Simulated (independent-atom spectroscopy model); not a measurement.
## X-ray reflectivity of SiO₂ / SiC

Simulated: specular X-ray reflectivity by Parratt recursion with Névot-Croce roughness and Henke factors; no beam divergence or background; θ is the grazing angle of incidence, not 2θ. Photon energy 6930.3 eV; layers from the top.

```tsv
layer	density (g/cm³)	thickness (nm)	roughness of its top (nm)
SiO₂	2.18	6.22	0.19
SiC	3.21	substrate	0.63
```

(θ (°), log₁₀ R): (0.100, -0.01), (0.150, -0.01), (0.200, -0.02), (0.250, -0.03), (0.300, -0.13), (0.350, -1.35), (0.400, -2.11), (0.450, -2.75), (0.500, -2.99), (0.550, -2.89), (0.600, -2.80), (0.650, -2.77), (0.700, -2.78), (0.750, -2.83), (0.800, -2.90), (0.850, -3.00), (0.900, -3.12), (0.950, -3.26), (1.000, -3.43), (1.050, -3.61), (1.100, -3.82), (1.150, -4.03), (1.200, -4.23), (1.250, -4.36), (1.300, -4.39), (1.350, -4.37), (1.400, -4.32), (1.450, -4.29), (1.500, -4.27), (1.550, -4.28), (1.600, -4.30), (1.650, -4.35), (1.700, -4.42), (1.750, -4.50), (1.800, -4.60), (1.850, -4.71), (1.900, -4.82), (1.950, -4.93), (2.000, -5.02), (2.050, -5.09), (2.100, -5.13), (2.150, -5.15), (2.200, -5.15), (2.250, -5.15), (2.300, -5.16), (2.350, -5.17), (2.400, -5.19), (2.450, -5.23), (2.500, -5.27), (2.550, -5.32)

The reflectivity stays below one half from 0.35° on. Away from its ends the grid shows 2 minima deeper than 0.02 in log₁₀ R, and log₁₀ R is -5.3 at 2.55°.
